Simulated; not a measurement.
Y5Ge3 (space group P6_3/mcm)

```
Y5Ge3
1.0
    8.42097     0.00000     0.00000
   -4.21048     7.29277     0.00000
    0.00000     0.00000     6.33560
Y Ge
10 6
Direct
  0.00000   0.75737   0.75000
  0.00000   0.24263   0.25000
  0.24263   0.00000   0.25000
  0.75737   0.00000   0.75000
  0.24263   0.24263   0.75000
  0.75737   0.75737   0.25000
  0.33333   0.66667   0.50000
  0.66667   0.33333   0.50000
  0.66667   0.33333   0.00000
  0.33333   0.66667   0.00000
  0.39422   0.00000   0.75000
  0.60578   0.00000   0.25000
  0.39422   0.39422   0.25000
  0.60578   0.60578   0.75000
  0.00000   0.39422   0.75000
  0.00000   0.60578   0.25000
```

The slice is a (-1 1 0 0) plane (indices of the conventional cell) through the point (0.243, 0.000, 0.250) (fractional), spanned by u = [001] and v = [110] in vectors of this cell: u (6.34 Å) and v (8.42 Å, at 90° to u). It covers one period; positions are fractions (u, v).

All values below come from PBEsol (plane waves to 420 eV, PAW, scalar-relativistic). k mesh 5×5×6. Inside the PAW spheres the values are not all-electron values, and peaks at nuclei hang on which shells count as valence. This structure of Y5Ge3 comes from the Materials Project and wasn't matched to a measured cell, so whether it has been observed is unchecked. Y5Ge3 is run without spin polarisation. Y5Ge3 was relaxed with its symmetry unable to fall.

Q: Predict the map of the electrostatic potential energy of an electron, from the cell's mean on the slice.

A: 
```
v \ u  0.00  0.12  0.25  0.38  0.50  0.62  0.75  0.88
-----  ----  ----  ----  ----  ----  ----  ----  ----
0.88   <0.0   2.8   7.5   1.7     x   1.7   7.5   2.8
0.75    5.4   8.3   6.7     x     x     x   6.7   8.3
0.62    4.1   7.5   8.4   3.4  <0.0   3.4   8.4   7.5
0.50    8.1   4.9   0.3   4.9   8.1   4.9   0.3   4.9
0.38    5.8  <0.0     x  <0.0   5.8  <0.0     x  <0.0
0.25    8.2   5.5   1.5   5.4   8.2   5.4   1.5   5.5
0.12   <0.0   2.4   8.3   7.4   3.7   7.4   8.3   2.4
0.00      x     x   6.7   8.4   5.8   8.4   6.7     x
```

Values: electrostatic potential energy of an electron, from the cell's mean, in eV. Points within 1 Å of a nucleus are blanked (x), as the pseudised field means little there. Values under 0 eV are set to 0. The zero, the cell's mean, hangs on the PAW cores.
